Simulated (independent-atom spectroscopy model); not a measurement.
Simulated ion backscattering from a thin film (Rutherford cross sections with L'Ecuyer screening, mean atomic weights, no energy loss or resonances); ideal resolution, and atoms about as light as the ion give no peak. Conditions: 2 MeV ⁴He ions, scattering angle 150°.

Problem. Which composition gives this spectrum?

```
energy (keV)  relative intensity
        1552                24.4
        1614                96.7
        1827               100.0
```

In this model the signal per atom, relative to the largest, is 0.163 for the peak at 1552, 0.215 for the peak at 1614, 1.00 for the peak at 1827.

A. HoGa₂Co₃
B. Ho₆GaCo₂
C. Ho₂GaCo₂
D. Ho₂Ga₉Co₃

Solution. D. Assignments: 1552 Co, 1614 Ga, 1827 Ho. Intensity over signal per atom gives Co 24.4/0.163 ≈ 150, Ga 96.7/0.215 ≈ 450, Ho 100.0/1.00 ≈ 100, in the ratio 3 : 9 : 2.
